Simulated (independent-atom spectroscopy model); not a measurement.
**Cs₂CuF₆: microprobe k-ratios**

Material: Cs₂CuF₆, density 4.216 g/cm³ (from a cell in the Crystallography Open Database). Simulated microprobe data: single-scattering Monte Carlo (8000 tracks, Dirac elastic cross sections, Joy-Luo stopping), k-ratios against notional pure-element standards, absorption on the way out, no fluorescence or Coster-Kronig feeding. H to Be give no line. Absorption of lines under 1 keV comes from tables that are poor there, so their k-ratios are uncertain by tens of per cent; lines near an edge of the matrix are ill-defined too.

Beam 20 keV at normal incidence, take-off angle 40°.

```
 line  mass share (%)  k-ratio  k / mass fraction  escaping fraction  mean depth (nm)
Cs Lα            60.0    0.547               0.91               0.90              610
Cu Kα            14.3    0.140               0.98               0.94              510
 F Kα            25.7   0.0693               0.27               0.14              730
```

Run: 0.74 s of CPU time on 1 thread of Intel(R) Xeon(R) Processor @ 2.60GHz (shared host), peak memory 0.87 GiB. The time includes the standards where they had not yet been cached.
